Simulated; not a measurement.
Here is the system:

MgBr$_{2}$:
```cif
data_Br2Mg
_chemical_formula_sum 'Mg1 Br2'
_space_group_name_H-M_alt 'P-3m1'
_space_group_IT_number 164
_space_group_name_Hall '-P 3 2"'
_cell_length_a 3.85245
_cell_length_b 3.85245
_cell_length_c 6.52817
_cell_angle_alpha 90.000
_cell_angle_beta 90.000
_cell_angle_gamma 120.000
loop_
_atom_site_label
_atom_site_type_symbol
_atom_site_symmetry_multiplicity
_atom_site_Wyckoff_symbol
_atom_site_fract_x
_atom_site_fract_y
_atom_site_fract_z
_atom_site_occupancy
Mg1 Mg 1 a 0.00000 0.00000 0.00000 1
Br1 Br 2 d 0.33333 0.66667 0.22929 1
```

This is the r²SCAN-relaxed structure.

All from the unnamed program at the r²SCAN level (PAW), unless another level is named. Estimate the band gap.

5.27 eV (smallest direct gap 5.27 eV).

Next, the formation energy from the elements (no fitted shifts)?

-166 kJ/mol of atoms.

Next, the valence-band maximum?

on the K–Γ line, 89 % of the way from K.

The workflow started from a Materials Project entry (that database holds measured and hypothetical structures alike); the Crystallography Open Database files this formula in space group No. 164, but the cells were not matched. Its standing as an ambient phase is unchecked. The r²SCAN relaxation kept the symmetry of its start; its stability against distortions is not shown here. A crystal of weakly bound layers computed without a dispersion correction: the cell and the soft elastic constants depend strongly on that. The references are the lowest solids computed at this level, not always the standard phases. Spin–orbit coupling is left out wherever it is not named.

Potentials: the later of the program's two PAW sets.
